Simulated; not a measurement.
NaZnSb in space group P4/nmm (No. 129; Zn on 2b, Na on 2c, Sb on 2c) under volume change, PBE in a plane-wave PAW code, shape and atoms relaxed at each volume.

| V (Å³/atom) | E − E(relaxed) (meV/atom) | P (GPa) |
|---|---|---|
| 22.739 | 22.7 | 3.54 |
| 23.488 | … | … |
| 24.238 | 2.2 | 0.99 |
| 24.988 | 0.0 | 0.00 |
| 25.737 | … | … |
| 26.487 | 7.5 | -1.51 |
| 27.236 | 15.9 | -2.07 |

**Question.** What belongs in the gaps?

**Answer.** 
- 23.488, E − E(relaxed) (meV/atom): 9.5
- 23.488, P (GPa): 2.16
- 25.737, E − E(relaxed) (meV/atom): 2.0
- 25.737, P (GPa): -0.83

**Question.** What does a third-order Birch–Murnaghan fit give for V₀, B₀ and B′?

**Answer.** V₀ = 24.99 Å³/atom, B₀ = 29.8 GPa, B′ = 4.9.

The workflow started from an entry of the Crystallography Open Database (COD). Whether it is the stable phase at ambient conditions was not checked. The PBE relaxation kept the symmetry of its start; its stability against distortions is not shown here. Scalar-relativistic: spin–orbit coupling is off unless named, which matters more the heavier the elements.

Potentials: the later of the program's two PAW sets.
